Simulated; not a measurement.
Task: Al$_{3}$Ni$_{2}$ (La2O3 or Ni2Al3 type, P-3m1) is relaxed with DFT-PBE with PAW potentials. What lattice parameters of the conventional cell result?

Result: a = 4.043 Å, c = 4.906 Å.

Task: Give the free coordinates with the occupied sites.

Result: In one choice of origin and axes:

```tsv
atom	site	symmetry	x	y	z
Al	1a	-3m.	0.0000	0.0000	0.0000
Al	2d	3m.	0.6667	0.3333	0.3524
Ni	2d	3m.	0.3333	0.6667	0.1466
```

The first step of the workflow began from a Materials Project structure, measured or hypothetical; the Crystallography Open Database copy checked does not list it. Whether it is the stable phase at ambient conditions was not checked. The cell keeps a stress of up to 0.2 GPa. The PBE relaxation kept the symmetry of its start; its stability against distortions is not shown here. No spin polarisation was allowed. Axis ratios of metals converge slowly with the k-mesh, so a and c are less sure than the volume.

Potentials: the later of the program's two PAW sets.
